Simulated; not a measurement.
NaNbO₃ (space group P4/mbm)

```yaml
crystal:
  lattice:
    - [5.47795, 0.00000, 0.00000]
    - [0.00000, 5.47795, 0.00000]
    - [0.00000, 0.00000, 3.96065]
  atoms:
    - { symbol: Na, position: [0.00000, 0.50000, 0.50000] }
    - { symbol: Na, position: [0.50000, 0.00000, 0.50000] }
    - { symbol: Nb, position: [0.50000, 0.50000, 0.00000] }
    - { symbol: Nb, position: [0.00000, 0.00000, 0.00000] }
    - { symbol: O, position: [0.80346, 0.69654, 0.00000] }
    - { symbol: O, position: [0.19654, 0.30346, 0.00000] }
    - { symbol: O, position: [0.30346, 0.80346, 0.00000] }
    - { symbol: O, position: [0.69654, 0.19654, 0.00000] }
    - { symbol: O, position: [0.00000, 0.00000, 0.50000] }
    - { symbol: O, position: [0.50000, 0.50000, 0.50000] }
```

The slice is a (-1 2 0) plane (indices of the conventional cell) through the point (0.000, 0.000, 0.000) (fractional), spanned by u = [001] and v = [210] in vectors of this cell: u (3.96 Å) and v (12.25 Å, at 90° to u). It covers one period; positions are fractions (u, v).

These are r2SCAN (plane waves to 500 eV, PAW, scalar-relativistic) values and carry that method's errors. k mesh 6×6×8. These are valence fields of a PAW run, semicore shells included where kept as valence: close to a nucleus they are smooth pseudo fields. NaNbO3 is run without spin polarisation. NaNbO3 was relaxed with its symmetry unable to fall. This is one of several known forms of NaNbO3; the measured ambient cells at hand have space group No. 57.

Task: Around which element is the density of the lowest conduction band (whole band as if filled, smooth part) largest on this plane?

Result: Nb. Mean over a disc round each atom, of radius 0.45 times the shortest bond: Nb 0.103, O 0.010, Na 0.000 e/Å³.

Task: Around which element is the density of the highest valence band (whole band, smooth part) largest on this plane?

Result: O. Mean over a disc round each atom, of radius 0.45 times the shortest bond: O 0.051, Nb 0.002, Na 0.000 e/Å³.

Task: Sketch the density of the lowest conduction band (whole band as if filled, smooth part) on this plane as a map.

Result: 
```
|%%@@..  ..  ..@@|
|==--..      ..--|
|                |
|                |
|                |
|..              |
|                |
|                |
|                |
|                |
|                |
|                |
|                |
|                |
|                |
|                |
|                |
|..              |
|                |
|                |
|                |
|==--..      ..--|
|%%@@..  ..  ..@@|
|                |
```
Scale: ten equal steps from 0.000 (start of ' ') to 0.164 (end of '@'), in the order ' .:-=+*#%@'. Values: density of the lowest conduction band (whole band as if filled, smooth part) in e/Å³. The map has 8 points along u (two characters each, u = 0 at the left) and 24 along v (v = 0 in the bottom row).
